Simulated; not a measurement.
hypothetical Ga₂O₃ (space group P-3m1)

```
CELL_PARAMETERS angstrom
      2.99314     0.00000     0.00000
     -1.49657     2.59214     0.00000
      0.00000     0.00000     6.97424
ATOMIC_POSITIONS crystal
  Ga 0.33333 0.66667 0.20002
  Ga 0.66667 0.33333 0.79998
  O  0.00000 0.00000 0.00000
  O  0.33333 0.66667 0.69515
  O  0.66667 0.33333 0.30485
```

The slice is a (0001) plane (indices of the conventional cell) through the point (0.667, 0.333, 0.800) (fractional), spanned by u = [110] and v = [1 -1 0] in vectors of this cell: u (2.99 Å) and v (5.18 Å, at 90° to u). It covers one period; positions are fractions (u, v).

All values below come from PBEsol (plane waves to 420 eV, PAW, scalar-relativistic). k mesh 13×13×5. Inside the PAW spheres the values are not all-electron values, and peaks at nuclei hang on which shells count as valence. Ga2O3 was placed on the given prototype; in this space group it isn't among the measured cells at hand, so it is a hypothetical phase, unless it forms under other conditions; the measured ambient cells at hand have space group No. 12 or 33 or 167. Ga2O3 was relaxed with its symmetry unable to fall.

### Question
Predict the map of the valence electron density on the slice.

### Answer
```
|9988663322110000001122336688|
|6666442211000000000011224466|
|4433222211000000000011222233|
|2222221100000000000000112222|
|2222221100000000000000112222|
|3322221111000000000011112222|
|3333222211111111111111222233|
|3333222222112222221122222233|
|3333222222333344333322222233|
|2222222233446666664433222222|
|2222222233668899886633222222|
|1111112244669999996644221111|
|0000112233668899886633221100|
|0000001122446666664422110000|
|0000001122223344332222110000|
|0000000011222222222211000000|
|0000000011222222222211000000|
|0000001111222233222211110000|
|1111111122223333332222111111|
|2222112222223333332222221122|
|4433332222223333332222223333|
|6666443322222222222222334466|
|9988663322222222222222336688|
|9999664422111111111122446699|
```
Scale: ten equal steps from -0.95 (start of '0') to 1.72 (end of '9'), in the order '0123456789'. Values: log₁₀ of the valence density in e/Å³. The map has 14 points along u (two characters each, u = 0 at the left) and 24 along v (v = 0 in the bottom row). The scale is logarithmic, as a density can span decades between atoms and voids.
